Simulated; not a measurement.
## Energy landscape near a TiOs structure

All numbers below come from an electronic-structure code, DFT PBEsol, scalar-relativistic, plane waves, PAW.

Cutoff 420 eV; k points 12×12×12 on the computed 2-atom cell (Γ-centred); Gaussian smearing, width 0.10 eV; no spin polarisation.

Reference cell:

```yaml
crystal:
  lattice:
    - [3.08000, 0.00000, 0.00000]
    - [0.00000, 3.08000, 0.00000]
    - [0.00000, 0.00000, 3.08000]
  atoms:
    - { symbol: Ti, position: [0.50000, 0.50000, 0.50000] }
    - { symbol: Os, position: [0.00000, 0.00000, 0.00000] }
```

Each variant moves atoms of this cell by the vectors given, if any (Å), and then applies a symmetric strain (tensor components, Cartesian axes). The reference cell isn't relaxed at this level. Energies are per atom at zero smearing, counted from the lowest variant. Pressure is positive in compression.

1. strain (xx yy zz yz xz xy, %) 3.24 0.11 -2.59 1.02 -0.41 -3.00; moves: Ti1 (-0.011, -0.020, -0.019); Os2 (0.011, 0.020, 0.019)
2. strain (xx yy zz yz xz xy, %) 3.43 4.93 3.43 0.00 0.23 0.00; moves: Ti1 (0.000, -0.100, 0.000); Os2 (0.000, 0.100, 0.000)
3. strain (xx yy zz yz xz xy, %) -4.45 -1.45 -1.45 0.00 0.00 0.00

| result | ΔE (meV/atom) | P (GPa) | largest force (eV/Å) |
| --- | --- | --- | --- |
| A | 8.1 | -4.76 | 0.43 |
| B | 0.0 | 17.36 | 0.00 |
| C | 182.3 | -23.99 | 0.81 |

Problem. Which variant gave which result?

Solution. A is 1, B is 3, C is 2. The pressure falls as the cell grows: from the smallest volume to the largest the variants are 3, 1, 2.

Spin–orbit coupling is left out, which can shift energies with elements as heavy as these.

Timing: 3 timed runs behind this (PBEsol single point; inputs of 2 atoms) needed 4.2 to 23 s of wall time each, on one thread (processor not recorded). The program was a development build.
